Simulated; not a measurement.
Relaxed SrPt3P (space group P4/nmm):

```xyz
10
Lattice="5.7769 0.0000 0.0000 0.0000 5.7769 0.0000 0.0000 0.0000 5.3953" Properties=species:S:1:pos:R:3 pbc="T T T"
Pt     2.8884     0.0000     0.7655
Pt     0.0000     2.8884     4.6298
Pt     4.3327     4.3327     2.6977
Pt     4.3327     1.4442     2.6977
Pt     1.4442     1.4442     2.6977
Pt     1.4442     4.3327     2.6977
Sr     2.8884     2.8884     0.0000
Sr     0.0000     0.0000     0.0000
P      2.8884     0.0000     3.9291
P      0.0000     2.8884     1.4662
```

The atoms are displaced by Q × the pattern below (from a DFPT mode at Γ with 155 cm⁻¹, largest move 1; Q in Å), at fixed cell. It is one choice among 2 degenerate patterns.

```csv
atom,x,y,z
Pt1,0.000,0.410,0.000
Pt2,0.000,0.410,0.000
Pt3,-0.029,0.035,0.080
Pt4,0.029,0.035,-0.080
Pt5,-0.029,0.035,-0.080
Pt6,0.029,0.035,0.080
Sr7,0.000,-1.000,0.000
Sr8,0.000,-1.000,0.000
P9,0.000,-0.195,0.000
P10,0.000,-0.195,0.000
```

Level of theory: PBEsol (plane waves to 420 eV, PAW, scalar-relativistic). k mesh 8×8×9 (Γ-centred), Fermi-Dirac smearing 0.05 eV. With partly filled bands, energies and forces of such displacements shift with the k mesh and the smearing. Spin-orbit coupling is left out, though Pt is heavy. SrPt3P is run without spin polarisation. This is the antiperovskite structure in which SrPt3P is known, as a superconductor. SrPt3P was relaxed with its symmetry unable to fall.

At one point of the scan the forces (eV/Å) are:

| atom | Fx | Fy | Fz |
|---|---|---|---|
| Pt1 | 0.000 | -0.355 | 0.007 |
| Pt2 | 0.000 | -0.355 | -0.007 |
| Pt3 | 0.025 | -0.030 | -0.069 |
| Pt4 | -0.025 | -0.030 | 0.069 |
| Pt5 | 0.025 | -0.030 | 0.069 |
| Pt6 | -0.025 | -0.030 | -0.069 |
| Sr7 | 0.000 | 0.389 | -0.010 |
| Sr8 | 0.000 | 0.389 | 0.010 |
| P9 | 0.000 | 0.027 | -0.002 |
| P10 | 0.000 | 0.027 | 0.002 |

Task: Which point is it?
(A) Q = 0.050 Å
(B) Q = 0.100 Å
(C) Q = 0.067 Å
(D) Q = 0.083 Å

Result: A, Q = 0.050 Å

(A displaced cell: forces are minus the slopes of the energy, force constants its curvatures, and phonons follow from these.)
